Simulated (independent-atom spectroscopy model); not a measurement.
Simulated: specular X-ray reflectivity by Parratt recursion with Névot-Croce roughness and Henke factors; no beam divergence or background; θ is the grazing angle of incidence, not 2θ. Photon energy 10000 eV (λ = 1.2398 Å).

Task: A film of BaTiO₃ lies on SiC (density 3.21 g/cm³, roughness 0.28 nm). What thickness, density and surface roughness give this curve?

```csv
θ (°),log₁₀ R
0.1,-0.03
0.15,-0.05
0.2,-0.09
0.25,-0.39
0.3,-0.81
0.35,-1.43
0.4,-2.13
0.45,-2.18
0.5,-2.12
0.55,-2.25
0.6,-2.56
0.65,-3.03
0.7,-3.28
0.75,-3.12
0.8,-3.04
0.85,-3.14
0.9,-3.41
0.95,-3.82
1,-4.02
1.05,-3.82
1.1,-3.71
1.15,-3.77
1.2,-4.00
1.25,-4.39
1.3,-4.64
1.35,-4.42
1.4,-4.27
1.45,-4.28
1.5,-4.47
1.55,-4.84
1.6,-5.18
1.65,-4.99
1.7,-4.78
1.75,-4.75
1.8,-4.90
1.85,-5.24
1.9,-5.66
1.95,-5.55
2,-5.28
2.05,-5.20
```

Result: The curve was made with thickness 11.3 nm, density 5.36 g/cm³ and roughness 0.34 nm. In a fit the fringe spacing fixes the thickness, the fringe contrast, and the critical angle where the film's is the higher one, the density, and the decay at high angle the roughness. Three successive clear minima on this grid, from 1.3° to 1.9°, give λ/(2Δsin θ) ≈ 12 nm without a refraction correction.
